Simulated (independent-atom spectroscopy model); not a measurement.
# X-ray reflectivity of MoS₂ / CdTe / Si

Calculated: specular X-ray reflectivity by Parratt recursion with Névot-Croce roughness and Henke factors; no beam divergence or background; θ is the grazing angle of incidence, not 2θ. Photon energy 8047.8 eV; layers from the top.

```
layer  density (g/cm³)  thickness (nm)  roughness of its top (nm)
 MoS₂             4.46            7.93                       0.56
 CdTe             5.25            13.1                       0.97
   Si             2.33       substrate                       0.72
```

```csv
θ (°),log₁₀ R
0.1,-0.02
0.15,-0.03
0.2,-0.05
0.25,-0.09
0.3,-0.25
0.35,-1.02
0.4,-1.51
0.45,-1.54
0.5,-2.33
0.55,-2.32
0.6,-2.10
0.65,-2.42
0.7,-3.08
0.75,-2.80
0.8,-2.73
0.85,-3.12
0.9,-3.78
0.95,-3.38
1,-3.30
1.05,-3.66
1.1,-4.15
1.15,-3.79
1.2,-3.71
1.25,-4.03
1.3,-4.52
1.35,-4.28
1.4,-4.18
1.45,-4.46
1.5,-4.94
1.55,-4.74
1.6,-4.61
1.65,-4.82
1.7,-5.24
1.75,-5.16
1.8,-5.03
1.85,-5.19
1.9,-5.58
1.95,-5.61
2,-5.47
2.05,-5.59
```

The reflectivity stays below one half from 0.35° on. Away from its ends the grid shows 8 minima deeper than 0.02 in log₁₀ R, and log₁₀ R is -5.6 at 2.05°.
